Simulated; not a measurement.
Data:

Pt3W:
```yaml
crystal:
  lattice:
    - [3.92282, 0.00000, 0.00000]
    - [0.00000, 3.92282, 0.00000]
    - [0.00000, 0.00000, 3.92282]
  atoms:
    - { symbol: Pt, position: [0.00000, 0.50000, 0.50000] }
    - { symbol: Pt, position: [0.50000, 0.50000, 0.00000] }
    - { symbol: Pt, position: [0.50000, 0.00000, 0.50000] }
    - { symbol: W, position: [0.00000, 0.00000, 0.00000] }
```

This is the PBEsol-relaxed structure.

Task: All from PBEsol in a plane-wave PAW code, unless another level is named. Estimate the bulk modulus (Birch–Murnaghan fit).

Result: 306 GPa.

Task: Predict the highest zone-centre frequency.

Result: 161 cm⁻¹.

Task: What about the elastic constants (relaxed ions, GPa)?

Result: C11 = 404, C12 = 258, C44 = 112.

Space group Pm-3m (Cu3Au type). The cell is a constructed one: a structure type filled with these elements; neither database checked (COD, Materials Project) lists it. Whether it is the stable phase at ambient conditions was not checked. Symmetry was held in the PBEsol relaxation; whether a distortion lowers the energy is not shown. No spin polarisation was allowed. As this level gives no gap, shear constants depend on the k-mesh and smearing (Fermi–Dirac, 0.1 eV here). As this level gives no gap, phonon frequencies hold no LO–TO term and depend on the k-mesh and smearing (Fermi–Dirac, 0.1 eV here). Scalar-relativistic: spin–orbit coupling is off unless named, which matters more the heavier the elements.

Potentials: the earlier of the program's two PAW sets. The files were generated under PBE; for other functionals the program regenerates the frozen cores, and for LDA and PBEsol the local potential too.
